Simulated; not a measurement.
Lu (hcp (Mg type)), relaxed and computed with several functionals (plane waves, PAW).

```
functional       a (Å)       c (Å)  V (Å³/atom)
----------  ----------  ----------  -----------
r²SCAN+D4        3.497       5.440        28.81
PBE              3.507       5.459        29.07
r²SCAN           3.504       5.455        29.00
PBEsol      (withheld)  (withheld)   (withheld)
LDA              3.382       5.239        25.95
PBE+D3(BJ)       3.456       5.378        27.81
```

**Question.** Fill in the missing entries.

**Answer.** 
- PBEsol, a (Å): 3.443
- PBEsol, c (Å): 5.348
- PBEsol, V (Å³/atom): 27.45

All cells were relaxed under the symmetry of their starts (and spin orders); stability against distortions was not tested throughout. Scalar-relativistic: spin–orbit coupling is off unless named, which matters more the heavier the elements.

Potentials: the earlier of the program's two PAW sets. The files were generated under PBE; for other functionals the program regenerates the frozen cores, and for LDA and PBEsol the local potential too.

The program is a plane-wave DFT code.
